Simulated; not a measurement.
TiO2:
```yaml
crystal:
  lattice:
    - [5.84892, 0.00000, 0.00000]
    - [0.00000, 3.67791, 0.00000]
    - [0.00000, 0.00000, 8.95332]
  atoms:
    - { symbol: Ti, position: [0.49441, 0.25000, 0.86469] }
    - { symbol: Ti, position: [0.50559, 0.75000, 0.13531] }
    - { symbol: Ti, position: [0.00559, 0.75000, 0.36469] }
    - { symbol: Ti, position: [0.99441, 0.25000, 0.63531] }
    - { symbol: O, position: [0.45640, 0.75000, 0.91831] }
    - { symbol: O, position: [0.54360, 0.25000, 0.08169] }
    - { symbol: O, position: [0.04360, 0.25000, 0.41831] }
    - { symbol: O, position: [0.95640, 0.75000, 0.58169] }
    - { symbol: O, position: [0.75123, 0.25000, 0.76336] }
    - { symbol: O, position: [0.24877, 0.75000, 0.23664] }
    - { symbol: O, position: [0.74877, 0.75000, 0.26336] }
    - { symbol: O, position: [0.25123, 0.25000, 0.73664] }
```

Relaxed with LDA.

Question: Decompose the optical modes at the zone centre into irreducible representations, and say which are infrared and Raman allowed.

Answer: Point group mmm: Γ_opt = 6Ag + 3Au + 3B1g + 5B1u + 6B2g + 2B2u + 3B3g + 5B3u. Infrared: B1u, B2u, B3u. Raman: Ag, B1g, B2g, B3g.

Question: Assign frequencies (DFPT, DFT-LDA with PAW potentials; without the LO–TO term).

Answer: Ag 27, B3u 84, Au 117, Ag 132, B2g 178, B1g 185, B3g 192, B2g 210, Ag 223, Au 225, B1u 243, B3g 245, B2u 253, B1g 253, B1u 282, B3u 296, B3u 366, B2g 384, Ag 454, B1u 464, Au 491, B2u 492, B2g 502, B2g 532, B1u 543, Ag 543, B3u 638, B1g 684, B3g 684, Ag 685, B3u 714, B1u 908, B2g 1026 cm⁻¹.

Subscripts of B labels follow the axes of the standard setting.

Space group Pnma. The first step of the workflow began from a Materials Project structure, measured or hypothetical; the Crystallography Open Database files this formula in space group No. 62, but the cells were not matched. It is not the phase usual at ambient conditions (space group No. 61, 136, 141). Symmetry was held in the LDA relaxation; whether a distortion lowers the energy is not shown. The run is not spin-polarised.

Potentials: the later of the program's two PAW sets.
